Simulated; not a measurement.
LiF (rock salt, space group No. 225) at seven volumes, DFT-LDA with PAW potentials, scaled uniformly. One row is withheld.

```tsv
V (Å³/atom)	P (GPa)	gap on the k-mesh (eV)
6.787	10.00	10.72
7.010	6.11	10.36
7.234	2.80	10.02
7.458	-0.02	9.71
7.682	-2.43	9.41
7.905	?	?
8.129	-6.25	8.88
```

Problem. Fit the shown pressures and predict the withheld one.

Solution. Third-order Birch–Murnaghan: P = (3/2)B₀(x^(7/2) − x^(5/2))[1 + (3/4)(B′ − 4)(x − 1)] with x = (V₀/V)^(2/3). Least squares on the six rows gives V₀ = 7.456 Å³/atom, B₀ = 86.92 GPa, B′ = 4.28. At V = 7.905, x = 0.9618 and P = -4.49 GPa. The run itself gave -4.49 GPa.

Problem. Do the same for the gap.

Solution. A parabola in y = ln(V/V₀) gives E_g = 9.71 + (-10.2)y + (6)y² eV; at y = 0.0585 that is 9.14 eV. The run gave 9.14 eV.

Space group Fm-3m (rock salt). The LDA relaxation kept the symmetry of its start.

Potentials: the earlier of the program's two PAW sets. The files were generated under PBE; for other functionals the program regenerates the frozen cores, and for LDA and PBEsol the local potential too.
